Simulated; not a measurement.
Task: Each is relaxed and computed with DFT-r²SCAN with PAW potentials. Which is the only one with a gap?
A. LaSiNi, I4_1md (La on 4a, Si on 4a, Ni on 4a)
B. SiO2, P3_121 (Si on 3b, O on 6c)
C. SiNi, Pnma (Ni on 4c, Si on 4c)
D. ScCu2Si2, I4/mmm (Sc on 2a, Si on 4e, Cu on 4d)

Result: B, SiO2, P3_121 (Si on 3b, O on 6c). SiO2: gap 6.60 eV (indirect); LaSiNi: metal; SiNi: metal; ScCu2Si2: metal. Standing as an ambient phase not checked: LaSiNi, I4_1md (La on 4a, Si on 4a, Ni on 4a); ScCu2Si2, I4/mmm (Sc on 2a, Si on 4e, Cu on 4d). Began spin-polarised and lost the moments: SiNi, Pnma (Ni on 4c, Si on 4c). Perhaps ordered models of mixed-site phases: LaSiNi, I4_1md (La on 4a, Si on 4a, Ni on 4a). All cells were relaxed under the symmetry of their starts (and spin orders); stability against distortions was not tested throughout. Rows with no word on spin ran without spin polarisation. Scalar-relativistic: spin–orbit coupling is off unless named, which matters more the heavier the elements.

Potentials: the later of the program's two PAW sets.
